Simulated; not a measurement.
KErTe$_{2}$:
```yaml
crystal:
  lattice:
    - [2.22778, 1.28621, 8.18918]
    - [-2.22778, 1.28621, 8.18918]
    - [0.00000, -2.57242, 8.18918]
  atoms:
    - { symbol: K, position: [0.50000, 0.50000, 0.50000] }
    - { symbol: Er, position: [0.00000, 0.00000, 0.00000], spin: 2.9 }
    - { symbol: Te, position: [0.26388, 0.26388, 0.26388], spin: 0.0 }
    - { symbol: Te, position: [0.73612, 0.73612, 0.73612], spin: 0.0 }
```

Relaxed with r²SCAN. Special points in fractions of this cell's reciprocal vectors: Γ (0.000, 0.000, 0.000); T (0.500, 0.500, 0.500); H2 (0.817, 0.183, 0.500); H0 (0.500, -0.183, 0.183); L (0.500, 0.000, 0.000); S0 (0.342, -0.342, 0.000); S2 (0.658, 0.000, 0.342); F (0.500, 0.000, 0.500).

Question: List the band energies nearest the valence-band maximum at these points for plane-wave PAW r²SCAN.

Answer: In eV from the valence-band maximum; about four levels below and three above (degenerate sets whole), none deeper than 8.9 eV; points with the same levels are listed once.

```csv
k,below,above
Γ ↑,-1.60 -1.60 -0.43 0.00 0.00,2.69 2.70 2.70
T ↑,-1.55 -1.55 -1.39 -0.12 -0.12,2.73 2.73 2.87
H2 ↑,-2.46 -1.73 -1.52 -1.48,2.87 3.47 3.75
L ↑,-1.74 -1.50 -1.50 -1.07,1.98 3.81 4.04
S0 ↑,-2.50 -1.72 -1.53 -1.50,2.89 3.58 3.65
F ↑,-1.66 -1.54 -1.20 -1.03,1.68 3.56 4.02
Γ ↓,-1.51 -1.51 -0.50 -0.31 -0.31,0.42 0.70 0.70
T ↓,-1.46 -1.46 -1.39 -0.39 -0.39,0.34 0.64 0.64
H2 ↓,-2.39 -1.68 -1.47 -1.43,0.32 0.32 0.36
L ↓,-1.69 -1.46 -1.42 -1.09,0.31 0.36 0.41
S0 ↓,-2.43 -1.67 -1.49 -1.45,0.32 0.32 0.36
F ↓,-1.61 -1.46 -1.15 -1.04,0.31 0.36 0.41
```

Space group R-3m. The workflow started from an entry of the Crystallography Open Database (COD). Its standing as an ambient phase is unchecked. The r²SCAN relaxation kept the symmetry of its start; whether a distortion lowers the energy is not shown. Magnetic state: ferromagnetic, the only order run, not a proven ground state. The cell computed holds one magnetic atom, so no antiferromagnetic order was within reach. Caveat: open 4f shells can settle in a state that is not the lowest. Other orbital occupations within this spin state were not tried. No Hubbard U is applied. Scalar-relativistic: spin–orbit coupling is off unless named, which matters more the heavier the elements.

Potentials: the later of the program's two PAW sets.
